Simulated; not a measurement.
An unnamed-code run. Input:

Unnamed-code input:
```yaml
crystal:
  lattice:
    - [3.1442452296, 0.0, 0.0]
    - [-1.5721226148, 2.7229962445, 0.0]
    - [0.0, 0.0, 10.1762837058]
  atoms:
    - { symbol: Ga, position: [0.3333333333, 0.6666666667, 0.0040334752] }
    - { symbol: N, position: [0.3333333333, 0.6666666667, 0.1963206569] }
    - { symbol: Ga, position: [0.6666666667, 0.3333333333, 0.2601974754] }
    - { symbol: N, position: [0.6666666667, 0.3333333333, 0.4531841629] }
    - { symbol: Al, position: [0.3333333333, 0.6666666667, 0.5097131053] }
    - { symbol: N, position: [0.3333333333, 0.6666666667, 0.6959577606] }
    - { symbol: Al, position: [0.6666666667, 0.3333333333, 0.753322243] }
    - { symbol: N, position: [0.6666666667, 0.3333333333, 0.9394201206] }
kpoints:
  mp_grid: { grid: [10, 10, 3] }
hamiltonian:
  xc: r2scan
  pseudopotentials: { paw: { folder: ./paw }, kind: paw }
scf:
  occupations: { method: gaussian, width: 0.01 }
relax:
  f_tol: 0.002
  max_steps: 60
  cell: { stress_tol: 0.03 }
output: { eigenvalues: true }
```

Output (shortened):

```
Relaxation: its limit of steps is 60 (relax.max_steps)
Pseudopotentials: kind: paw
Pseudopotential: Ga, paw, valence charge 13
Pseudopotential: N, paw, valence charge 5
Pseudopotential: Al, paw, valence charge 3
Functional definition: r2SCAN
Crystal: 8 atoms, lattice volume = 87.127 Å³
Basis set: ecut = 500 eV, 2185 PW (Γ), exchange–correlation on 96×96×300 points (64 copies of the dense FFT grid, shifted against one another)
Bands: 34, of which v1, the nominal top of the filled ones, is band 26 counted from 1 (25 counted from 0)
Symmetry: 6 space group operations
Space group: P3m1 (ITA 156), of the structure as read, at distance tolerance 4.4e-5 Å
k-points: 36 of 300 (time reversal used)
PAW frozen core: Ga, regenerated for the run's functional
PAW frozen core: N, regenerated for the run's functional
PAW frozen core: Al, regenerated for the run's functional
Initial density: superposition of atomic densities (chi_scale 0.1, normalization cell, long waves 23 % of neutral atoms (reshape's long-wave potential 1.23 eV rms, cloud 1.93 Å wide))
Initial wavefunctions: pseudopotential atomic-orbital guess
Eigensolver: davidson
Functional: x = r2scan, c = r2scan; τ floored in thin density (d = 2e-4 eV/Å³)
all-band conjugate gradients solve this SCF's bands
SCF 1 converged in 10 iterations: F = -10209.697179 eV  dr2 = 4.58e-9
relax step   1: F+E_penalty+E_count = -10209.69717855 eV  Δ(F+E_penalty+E_count) = +0.000e0 eV  max|allowed force component| = 1.300e-2 eV/Å  Δτ_max = 0.0000 Å  P = +0.006 GPa  Ω = 87.127 Å³  (10 SCF iters, dr2 threshold 1.00e-7 eV, accepted)
density extrapolation: transplant  |δρ|_rms = 8.441e-2 e/Å³  SAD shift = 7.065e-4 e/Å³
Crystal: 8 atoms, lattice volume = 87.129 Å³
Initial density: handed on by an earlier stage of this run
Initial wavefunctions: those handed on with the density
SCF 2 converged in 4 iterations: F = -10209.697183 eV  dr2 = 3.55e-9
relax step   2: F+E_penalty+E_count = -10209.69718303 eV  Δ(F+E_penalty+E_count) = -4.481e-6 eV  max|allowed force component| = 6.083e-3 eV/Å  Δτ_max = 0.0004 Å  P = +0.001 GPa  Ω = 87.129 Å³  energy of the carried Pulay correction = -1.031e-6 eV  (4 SCF …
density extrapolation: transplant  |δρ|_rms = 8.441e-2 e/Å³  SAD shift = 2.942e-4 e/Å³
Crystal: 8 atoms, lattice volume = 87.130 Å³
SCF 3 converged in 4 iterations: F = -10209.697184 eV  dr2 = 1.51e-9
relax step   3: F+E_penalty+E_count = -10209.69718410 eV  Δ(F+E_penalty+E_count) = -1.065e-6 eV  max|allowed force component| = 1.029e-3 eV/Å  Δτ_max = 0.0002 Å  P =  0.000 GPa  Ω = 87.130 Å³  energy of the carried Pulay correction = -1.348e-6 eV  (4 SCF …
Crystal: 8 atoms, lattice volume = 87.130 Å³
Initial wavefunctions: pseudopotential atomic-orbital guess (no wavefunctions were taken with the density)
SCF 4 converged in 4 iterations: F = -10209.697182 eV  dr2 = 4.18e-12
relax step   4: F+E_penalty+E_count = -10209.69718230 eV  Δ(F+E_penalty+E_count) = +1.794e-6 eV  max|allowed force component| = 1.030e-3 eV/Å  Δτ_max = 0.0000 Å  P =  0.000 GPa  Ω = 87.130 Å³  stress off target by 8.37e-3 GPa  SCF on the basis re-selected at …
SCF converged after 4 iterations
Stability not checked: this state was not tested for a lower state beside it, because too few of the mixer's solves of this state at the end of the SCF gave a …
Free energy (F): -10209.697182 eV
Harris-Foulkes:  -10209.697182 eV  (|F-HF|=1.82e-12)
Internal energy: -10209.697182 eV  (E = F + TS)
E sigma→0 (E₀):  -10209.697182 eV
Fermi energy:    10.061060 eV
--- Per-component energies (eV) ---
  E_band       = -22.751881
  E_kinetic    = 796.702498
  E_local      = -5190.785566  (includes V_loc(G=0)·N_el)
  E_nonlocal   = -18.974357
  E_hartree    = 2916.206269
  E_xc         = -424.395652
  E_vxc        = -515.973570  (∫ρ·V_xc dr)
  E_paw        = -5493.059835  (= ΣΔE_a)
  E_vpaw       = -953.983026  (= ΣTr[D̂ρ^β])
  E_aug_tail   = 0.000060  (compensation charges beyond the density's cutoff)
  E_vtau       = 27.849488  (kinetic-family band-sum trace: ∫τ·v_τ [+ j·A + Jᵃ·Aᵃ] dr)
  E_ewald      = -2793.845994
  E_core_change = -1.544606  (= ΣΔE_core)
  E_smearing   =  0.000000  (= −TS)
  E_closure    =  0.000000  (closes the sum)
  Σ components = -10209.697182   (vs F -10209.697182, Δ=0.00e0)
--- Forces (eV/Å), atoms counted from 1 ---
  atom   1  Ga     0.00000000     0.00000000     0.00080531
  atom   2  N      0.00000000     0.00000000    -0.00102894
  atom   3  Ga     0.00000000     0.00000000     0.00097461
  atom   4  N      0.00000000     0.00000000    -0.00083367
  atom   5  Al     0.00000000     0.00000000     0.00061057
  atom   6  N      0.00000000     0.00000000    -0.00083792
  atom   7  Al     0.00000000     0.00000000     0.00088798
  atom   8  N      0.00000000     0.00000000    -0.00056600
  max |Σ_I F_I| component: 1.19e-5 eV/Å
--- Stress (GPa, compression-positive) ---
        0.003694       0.000000       0.000000
        0.000000       0.003694       0.000000
        0.000000       0.000000      -0.008366
  P = ⅓ Tr σ = -0.0003 GPa (-0.003 kbar)
  The stress holds the Pulay correction. Without it, at fixed plane waves, as pw.x and ABINIT print it: P = -0.0754 GPa
  The stress includes an estimate of the error left by incomplete SCF convergence (largest component  0.0000 GPa …
--- Band table (eV; the first three rows and the last of 36) ---
  k-point 0: bands = ["-8.2156", "-7.5892", "-7.4290", "-6.5104", "-5.3120", "-5.3120", "-5.1848", "-5.1848", "-5.1021", "-5.0061", "-5.0061", "-4.8777", "-4.8777", "-4.2507", "1.5721", "4.5622", "4.6460", "7.0682", "7.0682", "7.4579", "7.4579", "7.9206", …
  k-point 1: bands = ["-8.1526", "-7.7989", "-7.2826", "-6.4984", "-5.3120", "-5.3120", "-5.1848", "-5.1848", "-5.0470", "-5.0061", "-5.0061", "-4.8778", "-4.8778", "-4.3441", "1.9419", "3.2475", "6.0800", "7.0820", "7.0820", "7.4222", "7.4222", "7.5995", …
  k-point 2: bands = ["-8.1103", "-7.5184", "-7.3425", "-6.4453", "-5.2925", "-5.2903", "-5.1792", "-5.1645", "-5.0838", "-5.0069", "-4.9835", "-4.8953", "-4.8775", "-4.1849", "1.7222", "4.5347", "4.6214", "6.5262", "6.9186", "7.0237", "7.3637", "7.3755", …
  k-point 35: bands = ["-7.2063", "-6.9054", "-6.2194", "-5.5317", "-5.2205", "-5.1143", "-5.0575", "-5.0025", "-4.9825", "-4.9703", "-4.9002", "-4.5471", "-3.5140", "-3.3249", "2.4283", "2.5941", "3.1714", "3.4393", "3.7932", "4.0009", "4.9478", "5.4680", …
  band table: 34 of 34 bands, residual norms ≤ 1.0e-3 eV
--- Relaxed structure (3 steps of the walk, 3 accepted, 1 SCFs on fresh bases) ---
  F+E_penalty+E_count = -10209.69718230 eV   max|allowed force component| = 1.030e-3 eV/Å   (the final SCF, on the basis selected at the relaxed cell)
to start a new deck from the relaxed geometry:
  cell:  # Å, volume = 87.1299 Å³
    - [3.144113854260368, 0.0, 0.0]
    - [-1.572056927130184, 2.7228824701800827, 0.0]
    - [0.0, 0.0, 10.177470506514949]
  atoms:
    - { symbol: Ga, position: [0.3333333333333333, 0.6666666666666667, 0.004045285025415645] }
    - { symbol: N, position: [0.3333333333333333, 0.6666666666666667, 0.19631578348636292] }
    - { symbol: Ga, position: [0.6666666666666667, 0.33333333333333337, 0.2602168919235474] }
    - { symbol: N, position: [0.6666666666666667, 0.33333333333333337, 0.4532007531952237] }
    - { symbol: Al, position: [0.3333333333333333, 0.6666666666666667, 0.5097659108881246] }
    - { symbol: N, position: [0.3333333333333333, 0.6666666666666667, 0.6959232006579174] }
    - { symbol: Al, position: [0.6666666666666667, 0.33333333333333337, 0.7533007656175048] }
    - { symbol: N, position: [0.6666666666666667, 0.33333333333333337, 0.9393804091059039] }
```

Cost: around 110 core-seconds (rough) on shared cores.

The start of the workflow was typed in or built on a structure type; the Crystallography Open Database copy checked does not list it. Whether it is the stable phase at ambient conditions was not checked. Symmetry was held in the r²SCAN relaxation; its stability against distortions is not shown here. Scalar-relativistic: spin–orbit coupling is off unless named, which matters more the heavier the elements.

Potentials: the earlier of the program's two PAW sets. The files were generated under PBE; for other functionals the program regenerates the frozen cores, and for LDA and PBEsol the local potential too.

The unnamed code is a plane-wave DFT program.
